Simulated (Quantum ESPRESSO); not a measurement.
# AlAsO₄: field gradients at the nuclei

```xyz
6
Lattice="-2.5390 2.5390 3.7641 2.5390 -2.5390 3.7641 2.5390 2.5390 -3.7641" Properties=species:S:1:pos:R:3 pbc="T T T"
Al     0.0000     0.0000     0.0000
As     0.0000     2.5390     1.8820
O      0.6643     3.7667     0.9440
O      1.2277     1.8747     2.8200
O      1.8747    -1.2277     4.7081
O      1.3114     0.6643    -0.9440
```
The cell comes from the Materials Project (a computed structure). It is AlAsO4 in I-4; whether this form has been observed was not checked. Stability against distortions was not tested. Forces on the atoms reach 0.25 eV/Å at this level.

Computed: field gradients by the PAW reconstruction of the field gradient on a scalar-relativistic PBE ground state (a modified build of Quantum ESPRESSO, JTH datasets), 22.5 Ha, k-mesh 6×6×6 through Γ.

```json
[
 {"site": "Al (atom 1)", "site symmetry": "-4", "Vzz (10²¹ V/m²)": "0.42", "η_Q": "0.00", "∣C_Q∣ (MHz)": "1.48 (²⁷Al)"},
 {"site": "As (atom 2)", "site symmetry": "-4", "Vzz (10²¹ V/m²)": "-0.23", "η_Q": "0.00", "∣C_Q∣ (MHz)": "1.73 (⁷⁵As)"},
 {"site": "O (atoms 3, 4, 5, 6)", "site symmetry": "1", "Vzz (10²¹ V/m²)": "13.30", "η_Q": "0.20", "∣C_Q∣ (MHz)": "8.23 (¹⁷O)"}
]
```

Quadrupole moments taken as inputs (sizes, barn, from the tables of PySCF and pymatgen): ²⁷Al 0.1466, ⁷⁵As 0.314, ¹⁷O 0.0256.

Principal values are ordered |Vxx| ≤ |Vyy| ≤ |Vzz|, η = (Vxx − Vyy)/Vzz, and C_Q = eQVzz/h is given by its size. Cores are frozen. Against all-electron runs on small test molecules, this scheme's |Vzz| missed by −7 % on Al, −8 % on As, −2 to +6 % on O. The structure is static (0 K, no zero-point motion).
